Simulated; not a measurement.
Input:

BaInHO₂:
```cif
data_HBaInO2
_chemical_formula_sum 'Ba1 In1 O2 H1'
_space_group_name_H-M_alt 'P 1'
_space_group_IT_number 1
_cell_length_a 4.28398
_cell_length_b 4.28398
_cell_length_c 3.88065
_cell_angle_alpha 90.000
_cell_angle_beta 90.000
_cell_angle_gamma 90.000
loop_
_space_group_symop_operation_xyz
  'x, y, z'
loop_
_atom_site_label
_atom_site_type_symbol
_atom_site_fract_x
_atom_site_fract_y
_atom_site_fract_z
_atom_site_occupancy
Ba1 Ba 0.50000 0.50000 0.50000 1
In1 In 0.00000 0.00000 0.00000 1
O1 O 0.50000 0.00000 0.00000 1
O2 O 0.00000 0.50000 0.00000 1
H1 H 0.00000 0.00000 0.50000 1
```

This is the PBEsol-relaxed structure.

Problem. All from DFT-PBEsol with PAW potentials, unless another level is named. Estimate the Hill bulk and shear moduli.

Solution. 106 and 61.0 GPa.

Problem. Predict the highest zone-centre frequency (without LO–TO term).

Solution. 1479 cm⁻¹.

Space group P4/mmm. The start of the workflow was typed in or built on a structure type; neither database checked (COD, Materials Project) lists it. Whether it is the stable phase at ambient conditions was not checked. Symmetry was held in the PBEsol relaxation. At this level the phase is dynamically unstable (imaginary phonons). Scalar-relativistic: spin–orbit coupling is off unless named, which matters more the heavier the elements.

Potentials: the earlier of the program's two PAW sets. The files were generated under PBE; for other functionals the program regenerates the frozen cores, and for LDA and PBEsol the local potential too.
